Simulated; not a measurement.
BaTiO3 (cubic perovskite, Pm-3m) at seven volumes, PBEsol (plane waves, PAW), scaled uniformly. One row is withheld.

```tsv
V (Å³/atom)	P (GPa)
11.390	?
11.765	12.81
12.141	5.87
12.516	0.00
12.892	-4.99
13.267	-9.21
13.642	-12.79
```

Fit the shown pressures and predict the withheld one.

Third-order Birch–Murnaghan: P = (3/2)B₀(x^(7/2) − x^(5/2))[1 + (3/4)(B′ − 4)(x − 1)] with x = (V₀/V)^(2/3). Least squares on the six rows gives V₀ = 12.516 Å³/atom, B₀ = 180.1 GPa, B′ = 4.49. At V = 11.390, x = 1.0649 and P = 20.99 GPa. The run itself gave 20.99 GPa.

This is a known high-temperature phase of the composition, computed here at zero temperature. The cell was relaxed with PBEsol under the symmetry of its start; its stability against distortions is not shown here. No spin polarisation was allowed. Scalar-relativistic: spin–orbit coupling is off unless named, which matters more the heavier the elements.

Potentials: the earlier of the program's two PAW sets. The files were generated under PBE; for other functionals the program regenerates the frozen cores, and for LDA and PBEsol the local potential too.
